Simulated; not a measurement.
# Two-dimensional FSi, first-principles data

FSi:
```yaml
crystal:
  lattice:
    - [3.92124, 0.00000, 0.00000]
    - [-1.96062, 3.39590, 0.00000]
    - [0.00000, 0.00000, 34.00000]
  atoms:
    - { symbol: Si, position: [0.33333, 0.66667, 0.48954] }
    - { symbol: Si, position: [0.66667, 0.33333, 0.51046] }
    - { symbol: F, position: [0.33333, 0.66667, 0.44222] }
    - { symbol: F, position: [0.66667, 0.33333, 0.55778] }
```
Free-standing layer in the xy plane with vacuum along z and no interaction between images.

Method: r²SCAN+D4 in a plane-wave PAW code. Lattice and atoms are relaxed at this level; other levels are named.

**Structure**

```
Item                                         Value
-------------------------------------  -----------
In-plane lattice                       a = 3.921 Å
Distance between the outermost nuclei       3.93 Å
```

**Electronic structure**

```
Quantity                                                                Value
-------------------------------------------  --------------------------------
Band gap                                                     0.81 eV (direct)
Valence-band maximum                                                     at Γ
Conduction-band minimum                                                  at Γ
Ionisation potential (Kohn–Sham)                                      6.50 eV
Electron affinity (Kohn–Sham)                                         5.68 eV
Electron effective mass, in the valley at Γ                           0.18 mₑ
Hole effective mass, in the valley at Γ      band 1: 0.62 mₑ; band 2: 0.11 mₑ
HSE06 gap on the r²SCAN+D4 cell                                       1.48 eV
HSE06 ionisation potential                                            6.93 eV
```

**Charges**

```
Quantity                     Value
-------------  -------------------
Bader charges  Si +0.87, F -0.87 e
```

Space group P-3m1 (capped honeycomb (chair)-type). The layer was typed in or built on a layer type; whether it exists free-standing was not checked. The r²SCAN+D4 relaxation kept the symmetry of its start; its stability against distortions is not shown here.

Potentials: the later of the program's two PAW sets.
